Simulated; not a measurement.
## How far is this Zr2S from the hull?

Level of theory: DFT PBE, scalar-relativistic, plane waves, PAW. Settings: cutoff 420 eV, Γ-centred meshes spaced at most about 0.3 Å⁻¹, and about 0.25 Å⁻¹ or finer for metals (2π included), Gaussian smearing. No spin polarisation.

Formation energies are uncorrected and refer to the elements' standard structures at the same level.

These are static total energies at zero pressure. The reference form of S is held partly by dispersion forces, which this level lacks.

The competitors are the elements and 8 reference phases of this chemical system (from databases or known types: Zr2S, Zr3S, Zr3S2, Zr3S4, Zr9S2, ZrS, ZrS2, ZrS3), relaxed at the same level; other known phases may be missing.

The candidate was reached from: random cell.

```
Zr S
1.0
     3.55996    0.00000    0.00000
     0.00000    3.55996    0.00000
     0.00000    0.00000    4.99462
Zr S
2 1
Direct
  0.50000 0.50000 0.50000
  0.00000 0.00000 0.00000
  0.50000 0.50000 0.00000
```

Problem. Where does it stand against these competitors?

Solution. Not the lowest form: another structure of the same formula lies lower. Its formation energy is -0.909 eV/atom. The lowest competing phase at this composition is this:

```tsv
phase	space group	source	share of atoms	ΔE_f (eV/atom)
Zr2S	Pnnm (No. 58)	Materials Project	1.0000	-1.132
```

The candidate lies 0.22 eV/atom above this phase. The candidate matches no cell in the subsets of the Crystallography Open Database and the Materials Project at hand. A phase this far over the hull is unlikely to be made.
